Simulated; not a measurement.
An input:

Input:
```yaml
crystal:
  lattice:
    - [2.6877102351, 0.0, 0.0]
    - [-1.3438551176, 2.3276253416, 0.0]
    - [0.0, 0.0, 6.5411073418]
  atoms:
    - { symbol: Co, position: [0.0, 0.0, 0.9935209229], spin: 2.22 }
    - { symbol: Pt, position: [0.3333333333, 0.6666666667, 0.3209161043], spin: 0.34 }
    - { symbol: Rh, position: [0.6666666667, 0.3333333333, 0.6855629729], spin: 0.87 }
kpoints:
  mp_grid: { grid: [17, 17, 7] }
  band_path:
    path:
      - [[0.0, 0.0, 0.0], [0.5, 0.0, 0.0], [0.3333333333, 0.3333333333, 0.0], [0.0, 0.0, 0.0], [0.0, 0.0, 0.5], [0.5, 0.0, 0.5], [0.3333333333, 0.3333333333, 0.5], [0.0, 0.0, 0.5]]  # Γ-M-K-Γ-A-L-H-A
      - [[0.5, 0.0, 0.5], [0.5, 0.0, 0.0]]  # L-M
      - [[0.3333333333, 0.3333333333, 0.5], [0.3333333333, 0.3333333333, 0.0]]  # H-K
    npoints: 12
hamiltonian:
  xc: r2scan
  pseudopotentials: { paw: { folder: ./paw }, kind: paw }
magnetization: { spin_polarized: true }
scf:
  n_extra_bands: 10
  convergence: { dr2_threshold: 0.0000000001 }
  occupations: { method: gaussian, width: 0.1 }
checkpoint: { write: metal.run }
output:
  forces: true
  stress: true
  eigenvalues: true
  cutoff_correction: 700 eV
  dos:
    e_range: [-15.0, 12.0]
    de: 0.05
    nscf_kmesh: { grid: [26, 26, 10] }
    projected: { site_lists: { cell: [Co, Pt, Rh] } }
```

### Question
How many symmetry operations and irreducible k-points will the run report?

### Answer
6 operations, 204 of 2023 k-points.

### Question
With a cutoff of 500 eV, how many plane waves at Γ?

### Answer
1019.

It took around 6 core-minutes (rough) on shared server cores.

Space group P3m1. The start of the workflow was typed in or built on a structure type; neither database checked (COD, Materials Project) lists it. Whether it is the stable phase at ambient conditions was not checked. The cell was relaxed with r²SCAN under the symmetry of its start; its stability against distortions is not shown here. The final state is ferromagnetic, chosen from 3 collinear starts compared on coarse meshes (ties went to the first, and starts can fall back to one state), not a proven ground state. Other orbital occupations within this spin state were not tried. Scalar-relativistic: spin–orbit coupling is off unless named, which matters more the heavier the elements.

Potentials: the earlier of the program's two PAW sets. The files were generated under PBE; for other functionals the program regenerates the frozen cores, and for LDA and PBEsol the local potential too.

The program is a plane-wave DFT code.
